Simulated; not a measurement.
Relaxed CdI₂ (CdI2 type):

```yaml
crystal:
  lattice:
    - [4.24228, 0.00000, 0.00000]
    - [-2.12114, 3.67393, 0.00000]
    - [0.00000, 0.00000, 6.82527]
  atoms:
    - { symbol: Cd, position: [0.00000, 0.00000, 0.00000] }
    - { symbol: I, position: [0.33333, 0.66667, 0.25350] }
    - { symbol: I, position: [0.66667, 0.33333, 0.74650] }
```

In this cell atom 2 (I, nearest neighbour Cd at 2.999 Å; its periodic images, 4.2 Å or more away, move with it) is moved by u·(1.000, 0.000, 0.000) + v·(0.000, 1.000, 0.000); the rest is frozen.

The numbers are results of PBE-D3(BJ) (plane waves to 420 eV, PAW, scalar-relativistic), not measurements. k mesh 7×7×4 (Γ-centred), Fermi-Dirac smearing 0.05 eV. Stress and pressure are positive under compression. Points where atoms come too close for the PAW data are left out (x in tables, blank in figures). CdI2 was relaxed with its symmetry unable to fall. Spin-orbit coupling is left out, though I is heavy. The PAW data are the program's earlier set.

### Question
Estimate the P (GPa) for all points of the grid u = -0.990, -0.660, -0.330, 0.000, 0.330, 0.660, 0.990 by v = -0.990, -0.660, -0.330, 0.000, 0.330, 0.660, 0.990.

### Answer
P (GPa), with u across and v down:

```tsv
v \ u	-0.990	-0.660	-0.330	0.000	0.330	0.660	0.990
-0.990	5.0	6.6	8.1	8.7	8.1	6.6	5.0
-0.660	3.0	3.0	3.2	3.3	3.2	3.0	3.0
-0.330	3.2	1.7	0.9	0.7	0.9	1.7	3.2
0.000	5.3	2.4	0.6	0.0	0.6	2.4	5.3
0.330	9.1	4.3	1.4	0.5	1.4	4.3	9.1
0.660	13.4	6.7	2.7	1.5	2.7	6.7	13.4
0.990	x	8.6	4.0	2.5	4.0	8.6	x
```

(For displaced atoms, the force is minus the slope of the energy, and its curvature is a force constant, which sets phonon frequencies.)
